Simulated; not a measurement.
BaPtSb-type ThCoGe

Level of theory: DFT, PBEsol, scalar-relativistic, collinear spin; plane waves to 420 eV with PAW datasets, Γ-centred 10×10×8 mesh, 0.05 eV Gaussian smearing. The datasets are the program's generated set soft_2.

```cif
data_structure
_symmetry_space_group_name_H-M 'P-6m2'
_symmetry_Int_Tables_number 187
_cell_length_a 4.1300
_cell_length_b 4.1300
_cell_length_c 3.9037
_cell_angle_alpha 90.000
_cell_angle_beta 90.000
_cell_angle_gamma 120.000
_cell_volume 57.66
loop_
_atom_site_label
_atom_site_type_symbol
_atom_site_symmetry_multiplicity
_atom_site_Wyckoff_symbol
_atom_site_fract_x
_atom_site_fract_y
_atom_site_fract_z
_atom_site_occupancy
Th1 Th 1 a 0.00000 0.00000 0.00000 1
Co1 Co 1 f 0.66667 0.33333 0.50000 1
Ge1 Ge 1 d 0.33333 0.66667 0.50000 1
```

The start was a prototype's sites filled with these elements, not a measured cell.

Magnetic state: non-magnetic, site spin moments none.

Task: Which orbitals carry the states at the Fermi level, and how many states are there?

Result: Within 0.1 eV of it: Co 3d 39 %, Th 6d 26 %, Ge 4p 21 % (shares among the projected shells). The density of states at the Fermi level is about 4.5 states/eV per cell, averaged over 0.3 eV.

Density of states (tetrahedra, averaged over 0.5 eV; states/eV per cell of 3 atoms; energy in eV from the Fermi level; projections on Löwdin-orthogonalised atomic orbitals, summed over sites):

| E | total | Th 5f up | Th 5f down | Co 3d up | Co 3d down | Th 6d up | Ge 4p |
| --- | --- | --- | --- | --- | --- | --- | --- |
| -7.60 | 0.0 | 0.0 | 0.0 | 0.0 | 0.0 | 0.0 | 0.0 |
| -7.10 | 0.0 | 0.0 | 0.0 | 0.0 | 0.0 | 0.0 | 0.0 |
| -6.60 | 0.0 | 0.0 | 0.0 | 0.0 | 0.0 | 0.0 | 0.0 |
| -6.10 | 0.0 | 0.0 | 0.0 | 0.0 | 0.0 | 0.0 | 0.0 |
| -5.60 | 0.0 | 0.0 | 0.0 | 0.0 | 0.0 | 0.0 | 0.0 |
| -5.10 | 0.0 | 0.0 | 0.0 | 0.0 | 0.0 | 0.0 | 0.0 |
| -4.60 | 0.9 | 0.0 | 0.0 | 0.0 | 0.0 | 0.1 | 0.4 |
| -4.10 | 1.9 | 0.0 | 0.0 | 0.1 | 0.1 | 0.2 | 0.7 |
| -3.60 | 1.1 | 0.0 | 0.0 | 0.1 | 0.1 | 0.1 | 0.4 |
| -3.10 | 2.0 | 0.0 | 0.0 | 0.3 | 0.3 | 0.2 | 0.7 |
| -2.60 | 3.5 | 0.0 | 0.0 | 0.6 | 0.6 | 0.4 | 1.1 |
| -2.10 | 3.1 | 0.0 | 0.0 | 0.7 | 0.7 | 0.3 | 0.8 |
| -1.60 | 3.7 | 0.1 | 0.1 | 1.3 | 1.3 | 0.3 | 0.2 |
| -1.10 | 7.3 | 0.1 | 0.1 | 2.9 | 2.9 | 0.3 | 0.2 |
| -0.60 | 3.6 | 0.1 | 0.1 | 1.2 | 1.2 | 0.2 | 0.4 |
| -0.10 | 4.3 | 0.2 | 0.2 | 0.9 | 0.9 | 0.5 | 0.8 |
| 0.40 | 2.2 | 0.1 | 0.1 | 0.3 | 0.3 | 0.4 | 0.3 |
| 0.90 | 2.3 | 0.2 | 0.2 | 0.2 | 0.2 | 0.5 | 0.1 |
| 1.40 | 0.2 | 0.0 | 0.0 | 0.0 | 0.0 | 0.0 | 0.0 |
| 1.90 | 3.1 | 0.9 | 0.9 | 0.2 | 0.2 | 0.3 | 0.1 |
| 2.40 | 8.7 | 3.3 | 3.3 | 0.3 | 0.3 | 0.5 | 0.1 |
| 2.90 | 10.4 | 4.6 | 4.6 | 0.1 | 0.1 | 0.3 | 0.1 |
| 3.40 | 5.6 | 2.3 | 2.3 | 0.1 | 0.1 | 0.3 | 0.1 |
| 3.90 | 1.9 | 0.4 | 0.4 | 0.1 | 0.1 | 0.4 | 0.1 |
| 4.40 | 2.1 | 0.2 | 0.2 | 0.0 | 0.0 | 0.6 | 0.2 |
| 4.90 | 3.2 | 0.3 | 0.3 | 0.0 | 0.0 | 0.8 | 0.3 |
| 5.40 | 3.3 | 0.2 | 0.2 | 0.1 | 0.1 | 0.7 | 0.4 |
| 5.90 | 2.1 | 0.1 | 0.1 | 0.0 | 0.0 | 0.5 | 0.4 |

The calculation's cell holds 43 valence electrons, an odd number. Without magnetic order each band takes two, so one stays part-filled and the crystal must be a metal. (Only strong correlation, outside this picture, could make a Mott insulator of it.)

Scalar-relativistic only: spin–orbit splittings of the heavy atoms' levels are missing. The starting moments died out; a magnetic state reached from other starts isn't excluded.

Cost: a run of the calculation behind this (3 atoms in its input, 2 SCF iterations) took 29 s of wall time on 4 threads of Arm Neoverse V2, with a peak memory of 0.72 GiB. Launch command: `dft run input.yaml --threads 4 --pin off --max-ram 4096MiB --backend cpu --events-out ev --progress --plain --runs-dir out`. The host was shared, so the time is rough. The program was a development build.
